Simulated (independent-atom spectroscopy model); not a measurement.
Calculated: angle-resolved photoelectron peak ratio of a uniform film on a substrate, with effective attenuation lengths from TPP-2M inelastic mean free paths (nominal band gaps) corrected for elastic scattering by the single-scattering albedo, Dirac-Hartree-Slater cross sections, magic-angle geometry in the dipole approximation. Angles are from the surface normal. Film W (18.92 g/cm³) on Si (2.33 g/cm³), photon energy 1486.7 eV, peaks W 4d5/2 (film) and Si 2s (substrate).

Attenuation lengths: 1.28 nm for the film peak in the film, 1.36 nm for the substrate peak in the film and 2.75 nm in the substrate.

Problem. The model is R = R∞·[1 − exp(−d/(L_f cos θ))]/exp(−d/(L_s cos θ)), with L_f and L_s the lengths of the film and substrate peaks in the film, and R∞ = 5.833 the ratio of the two bulk signals. How thick is the film?

```tsv
emission angle (°)	film/substrate ratio
0	24.2
10	24.9
20	27.4
30	32.7
40	43.2
45	52.6
50	67.5
55	93.4
```

Solution. d = 2.2 nm. At normal emission 1 − exp(−d/L_f) = 0.820 and exp(−d/L_s) = 0.198, which gives R ≈ 24.2.
